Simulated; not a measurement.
## MoS2 with arsenic replacing S: field gradients at two levels of theory

Cell: a supercell of MoS2 (space group P6_3/mmc) built from an entry of the Crystallography Open Database (COD), with the ions relaxed around the defect (PBE).

```
CELL_PARAMETERS angstrom
9.50700 0.00000 0.00000
-3.16900 5.48887 0.00000
0.00000 0.00000 12.32400
ATOMIC_POSITIONS crystal
Mo 0.11116 0.33339 0.24996
Mo 0.11113 0.83336 0.24960
Mo 0.44443 0.33329 0.24966
Mo 0.44444 0.83338 0.24966
Mo 0.77773 0.33328 0.24961
Mo 0.77780 0.83340 0.24958
Mo 0.22274 0.16560 0.75167
Mo 0.22275 0.66846 0.75173
Mo 0.55606 0.16725 0.75180
Mo 0.55609 0.66682 0.75118
Mo 0.88737 0.16557 0.75141
Mo 0.88832 0.66622 0.75062
As 0.11129 0.33350 0.60816
S 0.11114 0.83325 0.62434
S 0.44408 0.33305 0.62472
S 0.44411 0.83305 0.62492
S 0.77785 0.33274 0.62429
S 0.77832 0.83442 0.62423
S 0.22212 0.16680 0.12286
S 0.22211 0.66640 0.12285
S 0.55554 0.16667 0.12278
S 0.55553 0.66666 0.12284
S 0.88913 0.16688 0.12284
S 0.88893 0.66669 0.12284
S 0.11084 0.33306 0.87575
S 0.10892 0.83172 0.87809
S 0.44535 0.33459 0.87804
S 0.44560 0.83356 0.87796
S 0.77803 0.33506 0.87802
S 0.77772 0.83176 0.87785
S 0.22228 0.16663 0.37680
S 0.22228 0.66682 0.37679
S 0.55552 0.16658 0.37659
S 0.55571 0.66688 0.37658
S 0.88881 0.16659 0.37676
S 0.88877 0.66662 0.37659
```

Atoms are numbered from 1 in the order listed; like atoms form one site, named after its first atom.

First run. Level of theory: DFT, PBE, plane waves and PAW, scalar-relativistic, 420 eV cutoff, Γ-centred 3×4×2 k-points, Fermi–Dirac smearing 0.01 eV, cell charge -1.

```csv
site,atom,V_zz (10²¹ V/m²),η
Mo7,7,-7.80,0.06
Mo9,9,-7.10,0.22
Mo10,10,-6.93,0.20
Mo11,11,-7.66,0.12
Mo12,12,-6.76,0.14
As,13,-12.51,0.02
S14,14,-5.35,0.23
S22,22,-5.33,0.00
S24,24,-5.34,0.00
S25,25,-5.21,0.02
S30,30,-4.80,0.23
S31,31,-4.96,0.03
S32,32,-4.97,0.03
S35,35,-4.99,0.03
```

Second run. The same atoms and settings, except that the functional is r2SCAN and the cutoff is 500 eV.

Task: Given the first result, estimate the second.

Result: 

```
site  atom    V_zz     η  change of V_zz
 Mo7     7   -7.88  0.08           -0.08
 Mo9     9   -7.20  0.24           -0.10
Mo10    10   -7.06  0.19           -0.13
Mo11    11   -7.73  0.16           -0.07
Mo12    12   -6.92  0.14           -0.16
  As    13  -13.34  0.02           -0.83
 S14    14   -5.45  0.22           -0.10
 S22    22   -5.43  0.00           -0.10
 S24    24   -5.44  0.00           -0.10
 S25    25   -5.23  0.02           -0.02
 S30    30   -4.87  0.24           -0.07
 S31    31   -5.08  0.03           -0.12
 S32    32   -5.08  0.03           -0.11
 S35    35   -5.11  0.03           -0.12
```

The largest change of V_zz is on As, from -12.51 to -13.34. In per cent, |V_zz| changes by +1 to +2 on Mo, +7 on As, 0 to +2 on S (all sites that start above 0.5). The table leaves out 20 of the 34 sites, with |V_zz| up to 8.00; their tensors move by 0.10 at most along any direction. The statements above cover all sites.

The defect repeats with the cell of 36 atoms, so it feels its images: sites between two images don't show the values beside a lone defect, and zeros or small values of η there can come from the images' arrangement. Mo and S carry a gradient in the pure host already, so the values there aren't the defect's effect alone. A uniform background compensates the cell's charge. Without spin–orbit coupling (the program notes it for Mo) the gradients can shift by some per cent, and by up to a factor of two, as the program warns.

Of two timed runs behind this (inputs of 36 atoms), the shorter took 80 s of wall time and the longer 2.2 min, on 4 threads of Intel Xeon 6975P-C (Granite Rapids). Launch command: `dft run input.yaml --threads 4 --pin off --max-ram 8192MiB --backend cpu --events-out ev --progress --plain --runs-dir out`. The machines were shared with other jobs. The program was a development build.
